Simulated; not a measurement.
AlN in space group P4_2/mnm (No. 136; Al on 4g, N on 4f) at seven volumes, r²SCAN (plane waves, PAW), shape and atoms relaxed at each. One row is withheld.

```
V (Å³/atom)  P (GPa)  gap on the k-mesh (eV)
-----------  -------  ----------------------
9.851          21.89                    5.11
10.176         13.58                    4.91
10.501          6.32                    4.70
10.825         -0.01                    4.49
11.150         -5.52                    4.29
11.475             ?                       ?
11.800        -14.46                    3.89
```

Fit the shown pressures and predict the withheld one.

P = (3/2)B₀(x^(7/2) − x^(5/2))[1 + (3/4)(B′ − 4)(x − 1)] with x = (V₀/V)^(2/3). Least squares on the six rows gives V₀ = 10.825 Å³/atom, B₀ = 196 GPa, B′ = 3.60. At V = 11.475, x = 0.9619 and P = -10.29 GPa. The run itself gave -10.31 GPa.

Do the same for the gap.

A parabola in y = ln(V/V₀) gives E_g = 4.49 + (-6.8)y + (-2)y² eV; at y = 0.0583 that is 4.09 eV. The run gave 4.09 eV.

The start of the workflow was typed in or built on a structure type; neither database checked (COD, Materials Project) lists it. It is not the phase usual at ambient conditions (wurtzite, space group No. 186). Symmetry was held in the r²SCAN relaxation; its stability against distortions is not shown here.

Potentials: the later of the program's two PAW sets.
